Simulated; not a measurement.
# Stress against strain in Ba

```xyz
1
Lattice="-2.5000 2.5000 2.5000 2.5000 -2.5000 2.5000 2.5000 2.5000 -2.5000" Properties=species:S:1:pos:R:3 pbc="T T T"
Ba    0.0000    0.0000    0.0000
```

The structure is an experimental refinement, used without relaxation.

No spin–orbit coupling, which matters for the heavy atoms here.

The calculation used DFT, PBEsol, all-electron LAPW, scalar-relativistic.

The runs use a Γ-centred 10×10×10 k mesh, Fermi–Dirac smearing of 0.05 eV, basis error target 0.5 meV/atom, no spin polarisation.

The strain is applied along the Cartesian axes of the cell as listed (the other components stay zero). Fractional coordinates are held (clamped ions).

σ is the change of stress from the unstrained cell, whose pressure is -0.60 GPa (positive in compression); in σ tension is positive, so slopes are stress–strain coefficients at that pressure. In a metal the k mesh adds noise.

Only quantities that a quadratic follows smoothly over the whole series are listed; rougher ones are left out.

| εxx = εyy | σzz (GPa) | σxx (GPa) |
| --- | --- | --- |
| -0.0200 | -0.26 | -0.35 |
| -0.0100 | -0.13 | -0.17 |
| 0.0000 | 0.00 | 0.00 |
| 0.0200 | 0.22 | 0.31 |

(1) Fit the series and read off the stiffness at zero strain.

(2) One run, at εxx = εyy = 0.0100, is withheld. Predict its row.

## Answers

(1) Least-squares fits y = p0 + p1 x + p2 x² to the rows give σzz (GPa): p1 = 12, p2 = -45; σxx (GPa): p1 = 16.5, p2 = -50. So 2 C12 = 12 GPa and C11 + C12 = 16 GPa.

(2) The fits give 0.11, 0.16; the run gave 0.11, 0.16.

Run times: 5 timed runs behind this needed 4.3 to 5.6 s of wall time each (median 5.5 s), on one thread of Intel Xeon Platinum 8488C (Sapphire Rapids). Launch command: `dft run input.yaml --threads 1 --pin off --max-ram 3072MiB --backend cpu --events-out ev --progress --plain --runs-dir out`. The hosts were shared, so the times are rough. The program was a development build.
